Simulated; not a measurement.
# Formation energy of CsCl-type PaPb

Method: LDA, scalar-relativistic; collinear spin; PAW, 420 eV, 8×8×8 k-mesh, Gaussian smearing of 0.05 eV. The datasets are the program's generated set soft_2.

The start was a prototype's sites filled with these elements, not a measured cell.

It takes space group Pm-3m (No. 221, cubic). Conventional cell: a = 3.717 Å, b = 3.717 Å, c = 3.717 Å, α = 90.00°, β = 90.00°, γ = 90.00°. Pa (site symmetry m-3m) has 8 Pb at 3.22 Å as nearest neighbours. Around Pb (site symmetry m-3m) lie 8 Pa at 3.22 Å. (Shells end 15 % past the nearest neighbour.)

The elements were computed in their standard states with the same datasets, cutoff and functional (metals past bismuth relaxed, though not below 94.5 % of their measured volumes, the rest of the way estimated from pressure and bulk modulus). The compound's run is ferromagnetic, with site spin moments Pa 0.38 μB. Total energies depend on the potentials used, so only differences within one code and one set of settings carry meaning.

Energy of the relaxed cell (2 atoms, smearing extrapolated to zero): -24880.774 eV. Elements, in eV/atom: Pa -13278.857, Pb -11602.358.

Question: What is the formation energy?

Answer: [-24880.774 − (1 × -13278.857 + 1 × -11602.358)] / 2 = 0.22 eV/atom, or 21 kJ per mole of atoms.

The value is for 0 K, without zero-point energy. A positive value means that this structure is unstable even against the elements at this level.

The equation of state at this level isn't smooth, a sign that the magnetic state shifts with volume and isn't converged in the mesh. For elements this heavy, spin–orbit coupling would shift levels and gaps; it isn't included here. The run wasn't fully tested for a lower electronic state. Site moments are of spin, integrated over atomic spheres. No antiparallel order was tried.

Time and hardware: 5 of the runs behind this (inputs of 2 atoms) took 3.4 to 14 s of wall time each (median 4.3 s), on 4 threads (processor not recorded). The program was a development build.
